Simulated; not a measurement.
NbAlB (Cmcm), relaxed with r²SCAN (plane waves, PAW): a = 3.3380 Å, b = 14.6339 Å, c = 3.1024 Å, α = 90.00°, β = 90.00°, γ = 90.00°.

ΔH_f (eV/atom): -0.59

Q: The same phase is relaxed and computed with PBE in the same code. What are the cell and these values now?

A: a = 3.346 Å, b = 14.702 Å, c = 3.113 Å, α = 90.00°, β = 90.00°, γ = 90.00°.

- ΔH_f (eV/atom): -0.54

Typed or built starts, not in the databases checked: NbAlB, Cmcm (Al on 4c, B on 4c, Nb on 4c). All cells were relaxed under the symmetry of their starts (and spin orders); stability against distortions was not tested throughout. Named crystals with no word on spin ran without spin polarisation. Spin–orbit coupling is left out wherever it is not named.

Potentials: the earlier of the program's two PAW sets. The files were generated under PBE; for other functionals the program regenerates the frozen cores, and for LDA and PBEsol the local potential too.

The program is a plane-wave DFT code.

Formation energies count from the lowest solids of the elements computed at the same level, not from gases.
